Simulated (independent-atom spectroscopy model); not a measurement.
## Angle-resolved photoemission from 0.66 nm CaF₂ on Si

Simulated: angle-resolved photoelectron peak ratio of a uniform film on a substrate, with effective attenuation lengths from TPP-2M inelastic mean free paths (nominal band gaps) corrected for elastic scattering by the single-scattering albedo, Dirac-Hartree-Slater cross sections, magic-angle geometry in the dipole approximation. Angles are from the surface normal. Film CaF₂ (2.87 g/cm³) on Si (2.33 g/cm³), photon energy 1486.7 eV, peaks F 1s (film) and Si 2s (substrate).

Attenuation lengths: 2.18 nm for the film peak in the film, 3.39 nm for the substrate peak in the film and 2.75 nm in the substrate.

The ratio is R = R∞·[1 − exp(−d/(L_f cos θ))]/exp(−d/(L_s cos θ)), with L_f and L_s the first two lengths and R∞ = 3.248 the ratio of the bulk signals, which holds the third.

```
emission angle (°)  film/substrate ratio
                 0                  1.03
                10                  1.05
                20                  1.10
                30                  1.20
                40                  1.37
                45                  1.49
                50                  1.66
                55                  1.87
```
